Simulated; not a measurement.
**SnO, first-principles data**

SnO:
Space group Pm-3m (No. 221); a = b = c = 3.094 Å, α = β = γ = 90.00°

```tsv
atom	site	symmetry	x	y	z
Sn	1a	m-3m	0.0000	0.0000	0.0000
O	1b	m-3m	0.5000	0.5000	0.5000
```

Space group Pm-3m (No. 221), CsCl type; conventional cell a = b = c = 3.0936 Å, α = β = γ = 90.00°.

Method: DFT-HSE06 with PAW potentials. The cell and atoms are relaxed at this level. Other levels are named where they apply.

Cell and energy:

```json
{
 "volume_per_atom": "14.80 Å³",
 "density": "7.56 g/cm³"
}
```

Electronic structure:

```json
{
 "band_gap": "at most 0.07 eV (indirect, among the k-points sampled; the bands may touch or overlap between them)",
 "valence_band_maximum": "on the R–X line, 83 % of the way from R",
 "conduction_band_minimum": "on the X–M line, 20 % of the way from X (12 equivalent valleys)",
 "smallest_direct_gap_on_the_standard_path": "at most 0.16 eV (among the few path points sampled; the bands may cross between them)"
}
```

Mechanics:

```json
{
 "Bulk modulus (Birch–Murnaghan fit)": "114 GPa",
 "Pressure derivative B′": "4.6"
}
```

Charges:

```json
{
 "bader_charges": "Sn +1.29, O -1.29 e"
}
```

A made-up cell: these elements were put on the sites of a structure type; neither database checked (COD, Materials Project) lists it. It is not the phase usual at ambient conditions (space group No. 129). The cell was relaxed with HSE06 under the symmetry of its start; its stability against distortions is not shown here. The hybrid was solved on a coarse mesh, the path and, where they were found, the r²SCAN edge points; its band edges are the extreme levels among these. Spin–orbit coupling is left out wherever it is not named.

Potentials: the later of the program's two PAW sets.
